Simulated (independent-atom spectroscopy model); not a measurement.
Calculated: specular X-ray reflectivity by Parratt recursion with Névot-Croce roughness and Henke factors; no beam divergence or background; θ is the grazing angle of incidence, not 2θ. Photon energy 8047.8 eV (λ = 1.5406 Å).

Question: A film of W lies on GaAs (density 5.32 g/cm³, roughness 0.11 nm). What thickness, density and surface roughness give this curve?

```csv
θ (°),log₁₀ R
0.07,-0.01
0.09,-0.01
0.11,-0.02
0.13,-0.02
0.15,-0.02
0.17,-0.03
0.19,-0.03
0.21,-0.03
0.23,-0.04
0.25,-0.04
0.27,-0.05
0.29,-0.05
0.31,-0.06
0.33,-0.06
0.35,-0.07
0.37,-0.08
0.39,-0.09
0.41,-0.10
0.43,-0.11
0.45,-0.13
0.47,-0.16
0.49,-0.21
0.51,-0.30
0.53,-0.47
0.55,-0.67
0.57,-0.86
0.59,-0.92
0.61,-1.20
0.63,-1.22
0.65,-1.21
0.67,-1.53
0.69,-1.64
0.71,-1.46
0.73,-1.59
0.75,-2.01
0.77,-1.95
0.79,-1.73
0.81,-1.85
0.83,-2.33
0.85,-2.37
0.87,-2.01
0.89,-2.02
0.91,-2.40
0.93,-2.93
0.95,-2.42
0.97,-2.21
0.99,-2.37
1.01,-2.99
1.03,-3.13
1.05,-2.55
1.07,-2.44
1.09,-2.71
1.11,-3.58
1.13,-3.27
1.15,-2.73
1.17,-2.67
1.19,-2.99
1.21,-4.16
1.23,-3.46
1.25,-2.93
```

Answer: The curve was made with thickness 40.2 nm, density 17.11 g/cm³ and roughness 0.76 nm. In a fit the fringe spacing fixes the thickness, the fringe contrast, and the critical angle where the film's is the higher one, the density, and the decay at high angle the roughness.
